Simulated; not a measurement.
TeO2:
```yaml
crystal:
  lattice:
    - [4.50060, 0.00000, 0.00000]
    - [0.00000, 5.14144, 0.00000]
    - [0.00000, 0.00000, 8.83541]
  atoms:
    - { symbol: Te, position: [0.38473, 0.04486, 0.60380] }
    - { symbol: Te, position: [0.11527, 0.95514, 0.10380] }
    - { symbol: Te, position: [0.88473, 0.45514, 0.39620] }
    - { symbol: Te, position: [0.61527, 0.54486, 0.89620] }
    - { symbol: O, position: [0.78051, 0.14232, 0.54056] }
    - { symbol: O, position: [0.71949, 0.85768, 0.04056] }
    - { symbol: O, position: [0.28051, 0.35768, 0.45944] }
    - { symbol: O, position: [0.21949, 0.64232, 0.95944] }
    - { symbol: O, position: [0.15995, 0.75640, 0.28051] }
    - { symbol: O, position: [0.34005, 0.24360, 0.78051] }
    - { symbol: O, position: [0.65995, 0.74360, 0.71949] }
    - { symbol: O, position: [0.84005, 0.25640, 0.21949] }
```

Relaxed with PBE. Special points in fractions of this cell's reciprocal vectors: Γ (0.000, 0.000, 0.000); X (0.500, 0.000, 0.000); S (0.500, 0.500, 0.000); Y (0.000, 0.500, 0.000); Z (0.000, 0.000, 0.500); U (0.500, 0.000, 0.500); R (0.500, 0.500, 0.500); T (0.000, 0.500, 0.500).

Q: List the band energies nearest the valence-band maximum at these points for plane-wave PAW PBE.

A: In eV from the valence-band maximum; about four levels below and three above (degenerate sets whole), none deeper than 8.9 eV; points with the same levels are listed once.

```
k                    below                above
-  -----------------------  -------------------
Γ   -1.07 -1.02 -0.46 0.00       3.55 3.94 4.04
X  -0.77 -0.77 -0.29 -0.29  3.36 3.36 4.42 4.42
S  -0.66 -0.66 -0.61 -0.61  3.43 3.43 3.54 3.54
Y  -0.93 -0.93 -0.45 -0.45  3.61 3.61 4.27 4.27
Z  -0.78 -0.78 -0.16 -0.16  3.22 3.22 4.64 4.64
U  -0.82 -0.82 -0.39 -0.39  3.58 3.58 3.60 3.60
R  -0.66 -0.66 -0.66 -0.66  3.63 3.63 3.63 3.63
T  -1.00 -1.00 -0.57 -0.57  3.82 3.82 4.21 4.21
```

Space group P2_12_12_1. The first step of the workflow began from a Materials Project structure, measured or hypothetical; the Crystallography Open Database files this formula in space group No. 19, but the cells were not matched. Whether it is the stable phase at ambient conditions was not checked. The PBE relaxation kept the symmetry of its start; whether a distortion lowers the energy is not shown. Scalar-relativistic: spin–orbit coupling is off unless named, which matters more the heavier the elements.

Potentials: the later of the program's two PAW sets.
